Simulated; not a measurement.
# Two-dimensional HfGe$_{2}$N$_{4}$, first-principles data

HfGe₂N₄:
```
CELL_PARAMETERS angstrom
      3.16488     0.00000     0.00000
     -1.58244     2.74087     0.00000
      0.00000     0.00000    41.00000
ATOMIC_POSITIONS crystal
  N  0.33333 0.66667 0.41154
  Ge 0.66667 0.33333 0.42561
  N  0.66667 0.33333 0.47141
  Hf 0.00000 0.00000 0.50000
  N  0.33333 0.66667 0.52859
  Ge 0.33333 0.66667 0.57439
  N  0.66667 0.33333 0.58846
```
The layer is periodic in x and y and isolated along z.

Method: PBE in a plane-wave PAW code. Lattice and atoms are relaxed at this level; other levels are named.

**Structure**

- In-plane lattice = a = 3.165 Å
- Distance between the outermost nuclei = 7.25 Å

**Electronic structure**

- Band gap = 1.18 eV (direct)
- Valence-band maximum = at Γ
- Conduction-band minimum = at Γ
- Ionisation potential (Kohn–Sham) = 6.34 eV
- Electron affinity (Kohn–Sham) = 5.16 eV
- Electron effective mass, in the valley at Γ = 0.20 mₑ
- Hole effective mass, in the valley at Γ = band 1: 0.94 mₑ; band 2: 0.26 mₑ

Space group P-3m1 (MA2Z4 (octahedral core, outer Z over the far inner Z)-type). The layer was typed in or built on a layer type; whether it exists free-standing was not checked. The PBE relaxation kept the symmetry of its start; its stability against distortions is not shown here. No spin polarisation was allowed. Spin–orbit coupling is left out wherever it is not named.

Potentials: the later of the program's two PAW sets.
